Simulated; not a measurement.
YSi$_{2}$:
```yaml
crystal:
  lattice:
    - [4.02750, 0.00000, 0.00000]
    - [-2.01375, 3.48792, 0.00000]
    - [0.00000, 0.00000, 3.87554]
  atoms:
    - { symbol: Y, position: [0.00000, 0.00000, 0.00000] }
    - { symbol: Si, position: [0.33333, 0.66667, 0.50000] }
    - { symbol: Si, position: [0.66667, 0.33333, 0.50000] }
```

Relaxed with LDA. Special points in fractions of this cell's reciprocal vectors: Γ (0.000, 0.000, 0.000); M (0.500, 0.000, 0.000); K (0.333, 0.333, 0.000); A (0.000, 0.000, 0.500); L (0.500, 0.000, 0.500); H (0.333, 0.333, 0.500).

Task: List the band energies nearest the Fermi level at these points for LDA (plane waves, PAW).

Result: In eV from the Fermi level; about four levels below and three above (degenerate sets whole), none deeper than 8.9 eV; points with the same levels are listed once.

| k | below | above |
|---|---|---|
| Γ | -3.53 -3.53 -2.03 -1.50 -1.14 | 1.10 1.10 2.63 2.63 |
| M | -8.87 -3.94 -2.74 -2.38 | 1.11 1.61 2.91 |
| K | -6.29 -1.49 -1.49 | 0.92 0.92 1.24 |
| A | -2.53 -2.53 -1.26 -1.26 | 0.06 0.51 0.51 |
| L | -4.62 -3.48 -3.23 -0.22 | 3.63 3.68 4.19 |
| H | -4.93 -3.06 -3.06 | 1.41 2.62 2.62 |

Space group P6/mmm. Its axis ratio c/a = 0.96 departs by over 6 % from that of the usual cell of this phase. Real samples of this AlB2-type silicide lack part of their silicon, while this cell is the ideal, fully occupied one. Symmetry was held in the LDA relaxation. At this level the shear constant C66 comes out slightly negative (-2.3 GPa); such small values in metals are sensitive to k-mesh and smearing, so this only hints at a mechanical instability. The run is not spin-polarised. Spin–orbit coupling is left out wherever it is not named.

Potentials: the later of the program's two PAW sets.
